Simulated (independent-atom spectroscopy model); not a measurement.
Model calculation of the refractive index n = 1 − δ + i β from Henke atomic scattering factors, independent atoms; the tables cover 30 eV to 30 keV.

The intended calculation: CaHoCr₂O₆, density 6.043 g/cm³, photon energy 2293.2 eV.

Q: This was typed. What does the program do?

```yaml
formula: CaHoCr2O6
density: -6.043   # g/cm3
photon_energy: 2293.2   # eV
```

A: It refuses the input: density must be positive. The density has a minus sign. The sound input gives δ = 2.047e-04 and β = 4.083e-05.
